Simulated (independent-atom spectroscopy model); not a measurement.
Calculated for a thin film: kinematic factor at the mean atomic weight, Rutherford cross section in the laboratory frame with L'Ecuyer screening, area = atoms × cross section. Energy loss, isotope splitting and nuclear resonances are left out, resolution is ideal, and atoms about as light as the ion give no peak. Conditions: 0.3 MeV ¹H ions, scattering angle 170°.

Question: Which composition gives this spectrum?

```
energy (keV)  relative intensity
       243.0                14.4
       286.3                80.1
       289.1                64.1
       291.6               100.0
```

In this model the signal per atom, relative to the largest, is 0.0240 for the peak at 243.0, 0.400 for the peak at 286.3, 0.641 for the peak at 289.1, 1.00 for the peak at 291.6.

A. Rb₂Pr₂AgF₁₂
B. Rb₂PrAgF₆
C. Rb₂Pr₂AgF₄
D. Rb₂Pr₂Ag₂F₇

Answer: B. Assignments: 243.0 F, 286.3 Rb, 289.1 Ag, 291.6 Pr. Intensity over signal per atom gives F 14.4/0.0240 ≈ 600, Rb 80.1/0.400 ≈ 200, Ag 64.1/0.641 ≈ 100, Pr 100.0/1.00 ≈ 100, in the ratio 6 : 2 : 1 : 1.
